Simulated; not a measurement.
ZnO:
```
CELL_PARAMETERS angstrom
      0.00000     2.10638     2.10638
      2.10638     0.00000     2.10638
      2.10638     2.10638     0.00000
ATOMIC_POSITIONS crystal
  O  0.00000 0.00000 0.00000
  Zn 0.50000 0.50000 0.50000
```

Relaxed with LDA. Special points in fractions of this cell's reciprocal vectors: Γ (0.000, 0.000, 0.000); X (0.500, 0.000, 0.500); U (0.625, 0.250, 0.625); K (0.375, 0.375, 0.750); L (0.500, 0.500, 0.500); W (0.500, 0.250, 0.750).

Problem. List the band energies nearest the valence-band maximum at these points for DFT-LDA with PAW potentials.

Solution. In eV from the valence-band maximum; about four levels below and three above (degenerate sets whole), none deeper than 8.9 eV; … stands for higher levels left out; points with the same levels are listed once.

```
k                          below  above
-  -----------------------------  -----
Γ  -4.84 -4.84 -1.56 -1.56 -1.56      …
X  -4.48 -4.48 -4.07 -3.09 -3.09      …
U        -4.55 -3.86 -3.26 -1.58      …
L    -4.60 -4.60 -3.76 0.00 0.00      …
W        -4.21 -3.63 -3.63 -2.27      …
```

Space group Fm-3m (rock salt). This is a known high-pressure phase of the composition, computed here at zero pressure and temperature. The cell was relaxed with LDA under the symmetry of its start; phonons on a q-mesh show no instability.

Potentials: the later of the program's two PAW sets.
